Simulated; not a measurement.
**Is this NbTe₆Mo₂ stable against decomposition?**

Method: DFT PBE, scalar-relativistic, plane waves, PAW. All cells share a 420 eV cutoff and Γ-centred k meshes spaced at most about 0.3 Å⁻¹ (about 0.25 or finer for metals, 2π included). No spin polarisation.

Formation energies are uncorrected and refer to the elements' standard structures at the same level.

These are static total energies at zero pressure. Weakly bound directions are ill-defined at this level, which has no dispersion term (NbTe6Mo2 P-31m, Te2Mo P6_3/mmc, NbTe2 C2/m). These runs have no spin–orbit coupling, which can matter for Te. The reference form of Te is held partly by dispersion forces, which this level lacks.

The competitors are the elements and 10 reference phases of this chemical system (from databases or known types, among them Nb2Te3, Nb3Te, Nb3Te4, Nb5Te4, NbTe, NbTe2, NbTe4, Te2Mo), relaxed at the same level; other known phases may be missing.

The candidate was reached from: Nb/Mo ordered on a cell of NbTe2.

```cif
data_structure
_symmetry_space_group_name_H-M 'P-31m'
_symmetry_Int_Tables_number 162
_cell_length_a 6.1748
_cell_length_b 6.1748
_cell_length_c 7.9826
_cell_angle_alpha 90.000
_cell_angle_beta 90.000
_cell_angle_gamma 120.000
_cell_volume 263.58
loop_
_atom_site_label
_atom_site_type_symbol
_atom_site_symmetry_multiplicity
_atom_site_Wyckoff_symbol
_atom_site_fract_x
_atom_site_fract_y
_atom_site_fract_z
_atom_site_occupancy
Nb1 Nb 1 a 0.00000 0.00000 0.00000 1
Te1 Te 6 k 0.66260 0.00000 0.76792 1
Mo1 Mo 2 c 0.33333 0.66667 0.00000 1
```

Task: Into what would it decompose?

Result: Its formation energy is -0.216 eV/atom. The lowest competing mixture at this composition is this:

```
phase         space group             source  share of atoms  ΔE_f (eV/atom)
Te2Mo  P6_3/mmc (No. 194)  Materials Project          0.6667          -0.267
NbTe2       C2/m (No. 12)                COD          0.3333          -0.462
```

The mixture lies at -0.332 eV/atom, and the candidate lies 116 meV/atom above it. The candidate matches no cell in the subsets of the Crystallography Open Database and the Materials Project at hand. It is metastable at best. Whether it is a true minimum wasn't tested by phonons.
